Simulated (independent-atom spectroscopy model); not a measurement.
# X-ray reflectivity of WSe₂ / LiNbO₃ / MoSe₂ / VO₂ / SiC

Model calculation of the specular X-ray reflectivity by Parratt recursion with Névot-Croce roughness and Henke factors; no beam divergence or background; θ is the grazing angle of incidence, not 2θ. Photon energy 6930.3 eV; layers from the top.

| layer | density (g/cm³) | thickness (nm) | roughness of its top (nm) |
| --- | --- | --- | --- |
| WSe₂ | 8.8 | 4.4 | 0.74 |
| LiNbO₃ | 4.59 | 3.78 | 0.45 |
| MoSe₂ | 6.81 | 2.34 | 0.28 |
| VO₂ | 4.27 | 6.04 | 0.78 |
| SiC | 3.21 | substrate | 0.16 |

```csv
θ (°),log₁₀ R
0.1,-0.02
0.15,-0.03
0.2,-0.04
0.25,-0.05
0.3,-0.08
0.35,-0.18
0.4,-0.38
0.45,-0.75
0.5,-1.11
0.55,-1.26
0.6,-1.33
0.65,-1.42
0.7,-1.52
0.75,-1.60
0.8,-1.70
0.85,-1.84
0.9,-2.06
0.95,-2.41
1,-2.94
1.05,-3.88
1.1,-4.10
1.15,-3.59
1.2,-3.50
1.25,-3.58
1.3,-3.70
1.35,-3.79
1.4,-3.87
1.45,-4.06
1.5,-4.44
1.55,-4.79
1.6,-4.37
1.65,-4.01
1.7,-3.85
1.75,-3.83
1.8,-3.92
1.85,-4.08
1.9,-4.26
1.95,-4.37
2,-4.41
2.05,-4.45
```

The reflectivity stays below one half from 0.4° on. Away from its ends the grid shows 2 minima deeper than 0.02 in log₁₀ R, and log₁₀ R is -4.5 at 2.05°.
